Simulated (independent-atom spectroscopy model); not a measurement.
# X-ray reflectivity of TiN / PbS / Rh / ZrN / Si

Simulated: specular X-ray reflectivity by Parratt recursion with Névot-Croce roughness and Henke factors; no beam divergence or background; θ is the grazing angle of incidence, not 2θ. Photon energy 8047.8 eV; layers from the top.

```csv
layer,density (g/cm³),thickness (nm),roughness of its top (nm)
TiN,4.96,5.38,0.85
PbS,6.59,17.4,0.13
Rh,10.99,1.83,0.13
ZrN,6.07,17.9,0.61
Si,2.33,substrate,0.91
```

```
θ (°)  log₁₀ R
 0.07    -0.01
 0.09    -0.02
 0.11    -0.02
 0.13    -0.03
 0.15    -0.03
 0.17    -0.04
 0.19    -0.05
 0.21    -0.05
 0.23    -0.06
 0.25    -0.08
 0.27    -0.10
 0.29    -0.13
 0.31    -0.18
 0.33    -0.32
 0.35    -0.80
 0.37    -0.99
 0.39    -1.13
 0.41    -1.05
 0.43    -1.12
 0.45    -1.77
 0.47    -2.69
 0.49    -1.71
 0.51    -1.64
 0.53    -1.79
 0.55    -1.85
 0.57    -1.91
 0.59    -2.24
 0.61    -2.74
 0.63    -2.23
 0.65    -1.91
 0.67    -1.87
 0.69    -2.02
 0.71    -2.29
 0.73    -2.61
 0.75    -2.99
 0.77    -3.51
 0.79    -2.94
 0.81    -2.43
 0.83    -2.20
 0.85    -2.16
 0.87    -2.28
 0.89    -2.55
 0.91    -2.98
 0.93    -3.56
 0.95    -3.77
 0.97    -3.30
 0.99    -2.91
 1.01    -2.68
 1.03    -2.59
 1.05    -2.62
 1.07    -2.77
 1.09    -3.02
 1.11    -3.32
 1.13    -3.49
 1.15    -3.44
 1.17    -3.31
 1.19    -3.19
 1.21    -3.12
 1.23    -3.11
 1.25    -3.16
```

The reflectivity stays below one half from 0.33° on. Away from its ends the grid shows 6 minima deeper than 0.02 in log₁₀ R, and log₁₀ R is -3.2 at 1.25°.
